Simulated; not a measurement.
## Trial structures of RbYTe2

RbYTe2 was placed in 4 structures, taken from a database of computed structures, borrowed from other compounds or built from prototypes, and relaxed with PBEsol and then r2SCAN+rVV10, symmetry kept. Energies are static, from a final single point; gaps are the least over its mesh and special points. Computed values for non-magnetic cells; some structures come from databases, others from prototypes and may be hypothetical.

| start | ends in | volume (Å³/atom) | energy, r2SCAN+rVV10 (meV/atom) | gap, r2SCAN+rVV10 (eV) | shaken (PBEsol) |
| --- | --- | --- | --- | --- | --- |
| GaCuS2 type (No. 122) | I-42d | 44.33 | 274 | 2.47 | falls 86 meV |
| MgZrN2 type (No. 141) | I4_1/amd | 36.32 | 195 | 1.49 | distorts, same energy |
| NaAlTe2 type (No. 140) | I4/mcm | 38.65 | 215 | 1.89 | returns (8 atoms) |
| database cell P6_3/mmc (8 atoms) | P6_3/mmc | 36.81 | 0 | 1.66 | returns (8 atoms) |

Energies count from the lowest cell; the last column tells what a randomly displaced small cell does when relaxed without symmetry, which tests only the distortions that fit it.

Of the symmetric cells the lowest is the one started from database cell P6_3/mmc (8 atoms), which ends in P6_3/mmc (No. 194), 195 meV an atom below the next (MgZrN2 type (No. 141)). Other structures, not tried here, could lie lower.

The falls are PBEsol's, in meV an atom on the shaken cell's own mesh; a cell that falls isn't a minimum, and its place in the table may change once it distorts.

The cells in order of energy (the first three):
- database cell P6_3/mmc (8 atoms): P6_3/mmc, 36.81 Å³ an atom. Rb has 6 Te at 3.61 Å; Y has 6 Te at 3.10 Å; Te has 3 Y at 3.10 Å and 3 Rb at 3.61 Å.
- MgZrN2 type (No. 141): I4_1/amd, 36.32 Å³ an atom. Rb has 6 Te at 3.31–3.67 Å; Y has 6 Te at 3.01–3.31 Å; Te has 3 Y at 3.01–3.31 Å and 3 Rb at 3.31–3.67 Å.
- NaAlTe2 type (No. 140): I4/mcm, 38.65 Å³ an atom. Rb has 8 Te at 3.81 Å and 2 Rb at 3.96 Å; Y has 4 Te at 2.97 Å; Te has 2 Y at 2.97 Å and 4 Rb at 3.81 Å.

The lowest symmetric cell:
```
CELL_PARAMETERS angstrom
4.48183 0.00000 0.00000
-2.24092 3.88138 0.00000
0.00000 0.00000 16.92828
ATOMIC_POSITIONS crystal
Rb 0.33333 0.66667 0.25000
Rb 0.66667 0.33333 0.75000
Y 0.00000 0.00000 0.00000
Y 0.00000 0.00000 0.50000
Te 0.33333 0.66667 0.60090
Te 0.66667 0.33333 0.10090
Te 0.66667 0.33333 0.39910
Te 0.33333 0.66667 0.89910
```

No spin-orbit coupling is included; it can move band edges with weight on the heavy atoms by tenths of an eV.

Wall times with 8 atoms in the input: r2SCAN+rVV10 single point (4 runs), 26 to 56 s each; PBEsol relaxation (8 runs), 17 s to 4.9 min each; r2SCAN+rVV10 relaxation (4 runs), 53 s to 2.5 min each. They ran on 4 threads of Arm Neoverse V1 or Arm Neoverse V2. Launch command: `dft run input.yaml --threads 4 --pin off --max-ram 4608MiB --backend cpu --events-out ev --progress --plain --runs-dir out`. This isn't a like-for-like benchmark. The hosts were shared with other jobs. The program was a development build.
